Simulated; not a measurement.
## CdPd: stationary points along a deformation path

These are results of DFT r2SCAN, scalar-relativistic, plane waves, PAW, not measurements. Settings: plane waves to 500 eV, k-mesh 18×18×14 (Γ-centred), Gaussian smearing 0.15 eV. No spin polarisation. Energies are free energies at this smearing, counted from the undisturbed cell; pressure is positive in compression.

Zero of the scan (as given, not relaxed at this level; it stands at 2.1 GPa, and it needn't be the usual structure):

```
CELL_PARAMETERS angstrom
3.02760 0.00000 0.00000
0.00000 3.02760 0.00000
0.00000 0.00000 3.63100
ATOMIC_POSITIONS crystal
Cd 0.00000 0.00000 0.00000
Pd 0.50000 0.50000 0.50000
```

At fixed volume and fractional coordinates, lengths along (0.000, 0.000, 1.000) are scaled against those across it; ρ is that ratio over its starting value. V = 16.642 Å³/atom. Δσ is the stress along the axis less the mean stress across it (compression positive).

| ρ | ΔE (meV/atom) | Δσ (GPa) | space group |
| --- | --- | --- | --- |
| 0.800 | 7.7 | -0.47 | P4/mmm |
| 0.850 | 8.4 | 0.13 | P4/mmm |
| 0.920 | 5.6 | 1.14 | P4/mmm |
| 0.960 | 2.1 | 0.97 | P4/mmm |
| 1.000 | 0.0 | 0.30 | P4/mmm |
| 1.050 | 2.5 | -1.97 | P4/mmm |
| 1.100 | 13.1 | -4.70 | P4/mmm |
| 1.200 | 61.4 | -11.47 | P4/mmm |
| 1.300 | 143.7 | -18.31 | P4/mmm |

Question: How does the stress give the slope of the energy, and where is the energy stationary?

Answer: Along the path d ln(length) is 2/3 d ln ρ on the axis and −1/3 d ln ρ across it, so dE/d ln ρ = −(2/3) V Δσ: the energy falls with ρ where Δσ is positive. Δσ vanishes or changes sign between ρ = 0.800 and 0.850, a maximum (near 0.84 by linear interpolation); between ρ = 1.000 and 1.050, a minimum (near 1.01 by linear interpolation). Pairs of stationary points between two samples would go unseen, and could change a minimum read from distant neighbours into a maximum.

Question: Integrate that slope from ρ = 1 to 1.200 by the trapezoid rule.

Answer: With V/N in Å³ and 1 eV/Å³ = 160.2 GPa the slopes at ρ = 1.000, 1.050, 1.100, 1.200 are -21, 137, 325, 794 meV/atom per unit of ln ρ. The steps add 2.8 + 10.7 + 48.7 = 62.3 meV/atom, against 61.4 from the energies; the trapezoid rule misses the curvature of the slope within each step.

In a metal these slopes depend on the k mesh and the smearing.

Cost: 9 runs of about 5.6 core-minutes in all, on Arm Neoverse V1 (shared hosts).